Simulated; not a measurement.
Monolayer Ti$_{2}$FHN (Janus MXene-type, P3m1 in the vacuum cell, 5 atoms) under equal strain ε along x and y, atoms relaxed, r²SCAN+D4 in a plane-wave PAW code. Strained cells keep size and symmetry, so buckling is not allowed; words on stability below refer to the unstrained layer.

```json
[
 {"ε (%)": "-4", "tension xx (N/m)": "?"},
 {"ε (%)": "-2", "tension xx (N/m)": "-4.24"},
 {"ε (%)": "0", "tension xx (N/m)": "0.00"},
 {"ε (%)": "2", "tension xx (N/m)": "3.39"},
 {"ε (%)": "4", "tension xx (N/m)": "7.45"}
]
```

Question: Fit the shown tensions and predict the withheld one.

Answer: A parabola gives σ = -0.23 + 194.6ε + (-113)ε² N/m, whose slope estimates C11 + C12. At ε = -0.04 that is -8.19 N/m. The run itself gave -9.75 N/m.

The layer was typed in or built on a layer type; whether it exists free-standing was not checked. The cell was relaxed with r²SCAN+D4 under the symmetry of its start; its stability against distortions is not shown here. The workflow began spin-polarised and lost its moments.

Potentials: the later of the program's two PAW sets.
